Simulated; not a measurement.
## Notes on KLuO$_{3}$

```
CELL_PARAMETERS angstrom
4.18329 0.00000 0.00000
0.00000 4.18329 0.00000
0.00000 0.00000 4.18329
ATOMIC_POSITIONS crystal
K 0.50000 0.50000 0.50000
O 0.50000 0.00000 0.00000
O 0.00000 0.50000 0.00000
O 0.00000 0.00000 0.50000
Lu 0.00000 0.00000 0.00000
```

Single point with PBE, with U = 4.45 eV and J = 0.7 eV on Lu f (all-electron-ortho-atomic projectors), spin-orbit coupling. Cutoff 420 eV, PAW datasets, 6×6×6 Γ-centred k mesh, fermi-dirac filling (width 0.1 eV).

The state carries no moments; the state need not be the lowest.

**Question.** What happens at the Fermi level?

**Answer.** It is a metal, with about 7 states/eV a cell as the mean within 0.25 eV of the Fermi level, mostly O p (92 %).

**Question.** Is the cell too large or too small?

**Answer.** The pressure is 10.3 GPa (compression positive), so with the atoms held at these fractions the cell would first expand.

**Question.** Which element gives electrons and which takes them?

**Answer.** Bader charges in e: K +0.83, Lu +2.15, O -0.99. In the mean Lu gives up most and O takes most.

Origin: a known structure type with other elements, at an estimated volume, so it need not be a known compound. Caveats: started without moments under time reversal, so no moment could form.

Run time: the run behind this (5 atoms in its input) took 75 s (wall time) on 2 threads (processor not recorded). The program was a development build.
